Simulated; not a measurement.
AgI (rock salt, space group No. 225) under volume change, DFT-HSE06 with PAW potentials, scaled uniformly.

```
V (Å³/atom)  E − E(relaxed) (meV/atom)  P (GPa)  gap on the k-mesh (eV)
-----------  -------------------------  -------  ----------------------
26.530                            30.7     4.16                    1.57
27.405                            12.7     2.49                    1.67
28.279                             2.9     1.12                    1.77
29.154                             0.0    -0.01                    1.86
30.029                             2.7    -0.94                    1.95
30.903                             9.9    -1.71                    2.02
31.778                            21.1    -2.34                    2.09
```

### Question
What does a third-order Birch–Murnaghan fit give for V₀, B₀ and B′?

### Answer
V₀ = 29.15 Å³/atom, B₀ = 34.3 GPa, B′ = 5.5.

### Question
How does the gap respond to pressure near equilibrium?

### Answer
dE_g/d ln V ≈ 2.9 eV, so dE_g/dP = −(dE_g/d ln V)/B₀ ≈ -84 meV/GPa (for the gap sampled on this mesh).

Space group Fm-3m (rock salt). This is a known high-pressure phase of the composition, computed here at zero pressure and temperature. Symmetry was held in the HSE06 relaxation; its stability against distortions is not shown here. No spin polarisation was allowed. Scalar-relativistic: spin–orbit coupling is off unless named, which matters more the heavier the elements.

Potentials: the earlier of the program's two PAW sets. The files were generated under PBE; for other functionals the program regenerates the frozen cores, and for LDA and PBEsol the local potential too.
